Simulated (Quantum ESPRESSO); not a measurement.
```cif
data_Mo2S2Se2
_chemical_formula_sum 'S2 Se2 Mo2'
_space_group_name_H-M_alt 'P-3m1'
_space_group_IT_number 164
_space_group_name_Hall '-P 3 2"'
_cell_length_a 3.22006
_cell_length_b 3.22006
_cell_length_c 12.46669
_cell_angle_alpha 90.000
_cell_angle_beta 90.000
_cell_angle_gamma 120.000
loop_
_atom_site_label
_atom_site_type_symbol
_atom_site_symmetry_multiplicity
_atom_site_Wyckoff_symbol
_atom_site_fract_x
_atom_site_fract_y
_atom_site_fract_z
_atom_site_occupancy
S1 S 2 d 0.33333 0.66667 0.38606 1
Se1 Se 2 d 0.33333 0.66667 0.12667 1
Mo1 Mo 2 c 0.00000 0.00000 0.26354 1
```

Cell and atoms were relaxed with PBE+D3(BJ) from Materials Project entry mp-1221404, within its symmetry.

Problem. What does PBEsol (pw.x of Quantum ESPRESSO, ONCV potentials, no spin-orbit coupling) give for the electronic structure near the Fermi level?

Solution. The PBEsol gap is indirect, 0.50 eV, from Γ to 43 % of the way from K to Γ; the smallest direct gap is 1.61 eV. Spin-orbit splittings are left out.

The structure is a Materials Project entry; no match was found in the copy of COD used, and its stability was not checked.
